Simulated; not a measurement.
## Ni₃O₄: start and end of a relaxation

The guess for Ni₃O₄ was made by a generator: random cell by space group and Wyckoff sites (I-43m, No. 217). The dimensions are guesses.

start.xyz

```xyz
7
Lattice="-2.6500 2.6500 2.6500 2.6500 -2.6500 2.6500 2.6500 2.6500 -2.6500" Properties=species:S:1:pos:R:3 pbc="T T T"
Ni    2.6500    0.0000    0.0000
Ni    0.0000    2.6500    0.0000
Ni    0.0000    0.0000    2.6500
O     1.9483    1.9483    1.9483
O     0.7017    0.7017   -0.7017
O     0.7017   -0.7017    0.7017
O    -0.7017    0.7017    0.7017
```

Method: DFT PBE, scalar-relativistic, plane waves, PAW. Cutoff 420 eV, Gaussian smearing, Γ-centred meshes. Cell and atoms relax first on a coarse mesh and then on a finer one. In between, the cell is made exact in the group found at 0.06 Å. In metals the finer mesh still leaves noise of several meV/atom or more. The steps can't lower the symmetry of their start. Collinear spin, starting moments Ni 2.0 (×3) μB.

end.xyz

```xyz
7
Lattice="-2.4915 2.4915 2.4915 2.4915 -2.4915 2.4915 2.4915 2.4915 -2.4915" Properties=species:S:1:pos:R:3 pbc="T T T"
Ni    2.4915    0.0000    0.0000
Ni    0.0000    2.4915    0.0000
Ni    0.0000    0.0000    2.4915
O     1.2458    1.2458    1.2458
O     1.2458    1.2458   -1.2458
O     1.2458   -1.2458    1.2458
O    -1.2458    1.2458    1.2458
```

The symmetry goes from I-43m (No. 217) to Im-3m (No. 229). The volume per atom shrinks by 16.9 %, from 10.6 to 8.8 Å³. The shortest distance goes from 1.98 Å (O–O) to 2.16 Å (Ni–O). The energy falls by about 0.74 eV/atom (the start's value is from the coarse mesh). The end is written in a standard setting, so origin, axes and order of atoms can differ from the start's.

```json
{"Volume per atom": "8.84 Å³", "Density": "6.44 g/cm³", "Energy over the elements": "0.00 eV/atom", "Gap on the 10×10×10 mesh of the 7-atom cell": "0 eV (a metal)", "Net moment per atom": "0.20 μB", "Moment by site": "Ni 0.4 (×3) μB"}
```

The zero of energy is the elements' standard structures at the same level (O₂ as a molecule); no fitted shifts are applied. The formation energy is too near zero to say whether this cell lies below the elements.

The last run used collinear spin and Gaussian smearing of 0.10 eV. The k mesh leaves some 4 meV/atom of noise in the energy of each metallic cell. In such compounds of Ni a zero gap at this level may well be an artefact, since no Hubbard U is applied. The magnetic state reached may not be the lowest. A structure relaxed within its symmetry needn't be a true minimum. In all, the 4 runs took 7.5 min on 1 thread of Intel(R) Xeon(R) Processor @ 2.50GHz (Skylake/Cascade Lake), on a shared host. Another cell of Ni3O4 relaxed alike, in P6/mmm, lies 0.30 eV/atom lower, so this cell isn't the stable form at this level. Site moments count only spheres around the atoms; the net moment includes the space between them.
